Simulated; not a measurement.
Computed with an electronic-structure code, DFT PBE, scalar-relativistic, plane waves, PAW. Cutoff 420 eV, Γ-centred 10×10×10 mesh (5-atom cell), Gaussian smearing of 0.10 eV, collinear spin.

Formation energies are uncorrected and count from the elements' standard states at the same level.

Question: Propose a candidate for a cubic metal that holds Gd and 2 more elements, with a formation energy near −0.85 eV/atom, about 16 Å³ per atom and a net moment near 1.0 μB per atom, in a cell of 5 atoms.

Answer: GdAuO3, space group Pm-3m (No. 221). Gd is surrounded by 6 O at 2.18 Å; Au has 12 O at 3.08 Å (long contacts); O is surrounded by 2 Gd at 2.18 Å, 4 Au at 3.08 Å and 8 O at 3.08 Å.

```
CELL_PARAMETERS angstrom
4.35258 0.00000 0.00000
0.00000 4.35258 0.00000
0.00000 0.00000 4.35258
ATOMIC_POSITIONS crystal
Gd 0.50000 0.50000 0.50000
Au 0.00000 0.00000 0.00000
O 0.00000 0.50000 0.50000
O 0.50000 0.00000 0.50000
O 0.50000 0.50000 0.00000
```

| Quantity | Value |
| --- | --- |
| Volume per atom | 16.49 Å³ |
| Density | 8.10 g/cm³ |
| Formation energy | −0.85 eV/atom |
| Gap on the 10×10×10 mesh of the 5-atom cell | 0 eV (a metal) |
| Net moment per atom | 1.00 μB |
| Moment by site | Gd 6.4; Au -0.1; O -0.5 (×3) μB |

It was reached by relaxing an invented guess, and it needn't be the stable form of this composition. Other answers may fit too; this one was computed.

These runs have no spin–orbit coupling, which can matter for Au. In such compounds of Gd a zero gap at this level may well be an artefact, since no Hubbard U is applied. The magnetic state reached may not be the lowest. A structure relaxed within its symmetry needn't be a true minimum. Site moments count only spheres around the atoms; the net moment includes the space between them.

Wall time of the runs with 5 atoms in the input, where recorded: PBE single point, 6.6 s; PBE cell relaxation (2 runs), 19 to 50 s each. They ran on one thread of Arm Neoverse V2. Launch command: `dft run input.yaml --threads 1 --pin off --max-ram 2048MiB --backend cpu --events-out ev --progress --plain --runs-dir out`. Each time covers all that its run computed. The hosts were shared, and the program was a development build.
